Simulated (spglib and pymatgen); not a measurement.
Space group Cmcm (No. 63); a = 3.369 Å, b = 10.903 Å, c = 3.353 Å, α = β = γ = 90.00°

```
atom  site  symmetry       x       y       z
----  ----  --------  ------  ------  ------
Na      4c       m2m  0.0000  0.6607  0.2500
H       4c       m2m  0.0000  0.0420  0.7500
O       4c       m2m  0.0000  0.1305  0.7500
```

**Question.** Which lines does a powder of this crystal give with Cu Kα radiation (λ = 1.54184 Å)?

**Answer.** Simulated powder pattern, Cu Kα, λ = 1.54184 Å (kinematic, ideal powder, no thermal factors, no anomalous dispersion; the 30 strongest lines at most, above 1 %, up to 2θ = 90°):

| 2θ (°) | I/Imax (%) | hkl |
|---|---|---|
| 16.26 | 21 | (020) |
| 31.32 | 1.4 | (021) |
| 32.86 | 36 | (040) |
| 36.37 | 9.0 | (130) |
| 38.78 | 100 | (111) |
| 42.75 | 11 | (041) |
| 45.61 | 10 | (131) |
| 49.82 | 5.7 | (150) |
| 50.21 | 7.4 | (060) |
| 54.48 | 13 | (200) |
| 54.75 | 12 | (002) |
| 57.25 | 1.5 | (220) |
| 57.35 | 30 | (151) |
| 57.51 | 1.5 | (022) |
| 64.20 | 1.0 | (221) |
| 65.10 | 6.8 | (240) |
| 65.35 | 6.7 | (042) |
| 67.52 | 3.0 | (132) |
| 71.62 | 3.8 | (241) |
| 72.57 | 1.4 | (171) |
| 75.27 | 1.9 | (081) |
| 77.15 | 2.2 | (152) |
| 77.23 | 3.2 | (260) |
| 77.46 | 3.2 | (062) |
| 80.90 | 5.8 | (202) |
| 85.11 | 2.7 | (190) |

The structure is the DFT-relaxed one (GGA, GGA+U or r2SCAN) of Materials Project entry mp-23891. Analysis: spglib and pymatgen, 0.01 Å.
